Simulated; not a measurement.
Bi2SO2:
```cif
data_Bi4O4S2
_chemical_formula_sum 'Bi4 S2 O4'
_space_group_name_H-M_alt 'Pnnm'
_space_group_IT_number 58
_space_group_name_Hall '-P 2 2n'
_cell_length_a 3.82307
_cell_length_b 11.90603
_cell_length_c 3.81924
_cell_angle_alpha 90.000
_cell_angle_beta 90.000
_cell_angle_gamma 90.000
loop_
_space_group_symop_operation_xyz
  'x, y, z'
  '-x, -y, -z'
  '-x, -y, z'
  'x, y, -z'
  'x+1/2, -y+1/2, -z+1/2'
  '-x+1/2, y+1/2, z+1/2'
  '-x+1/2, y+1/2, -z+1/2'
  'x+1/2, -y+1/2, z+1/2'
loop_
_atom_site_label
_atom_site_type_symbol
_atom_site_symmetry_multiplicity
_atom_site_Wyckoff_symbol
_atom_site_fract_x
_atom_site_fract_y
_atom_site_fract_z
_atom_site_occupancy
Bi1 Bi 4 g 0.02743 0.35771 0.00000 1
S1 S 2 a 0.00000 0.00000 0.00000 1
O1 O 4 g 0.02001 0.24990 0.50000 1
```

Relaxed at zero pressure with DFT-PBEsol with PAW potentials.

Question: The volume is lowered by 9 % and shape and atoms relax at that volume. What pressure results, and how do the axes share the change?

Answer: 10.9 GPa; a -2.8 %, b -3.8 %, c -2.7 %; the energy rises by 48 meV/atom.

Question: The gap sampled on the k-mesh is 0.78 eV before. And after?

Answer: 0.76 eV.

Question: Give the new structure.

Answer: 
Space group Pnnm (No. 58); a = 3.7160 Å, b = 11.4566 Å, c = 3.7159 Å, α = β = γ = 90.00°

| atom | site | symmetry | x | y | z |
|---|---|---|---|---|---|
| Bi | 4g | ..m | 0.0028 | 0.3617 | 0.0000 |
| S | 2a | ..2/m | 0.0000 | 0.0000 | 0.0000 |
| O | 4g | ..m | 0.0022 | 0.2500 | 0.5000 |

The orthorhombic distortion has all but vanished: a and c are nearly equal and the x offsets of Bi and O are close to zero, so the structure is almost the tetragonal I4/mmm one with b as its long axis. The small remainder may come from the relaxation's tolerance. No other phase was compared at this pressure.

The workflow started from a Materials Project entry (that database holds measured and hypothetical structures alike); the Crystallography Open Database copy checked does not list it. Its standing as an ambient phase is unchecked. The PBEsol relaxation kept the symmetry of its start; whether a distortion lowers the energy is not shown. Spin–orbit coupling is left out wherever it is not named.

Potentials: the later of the program's two PAW sets.
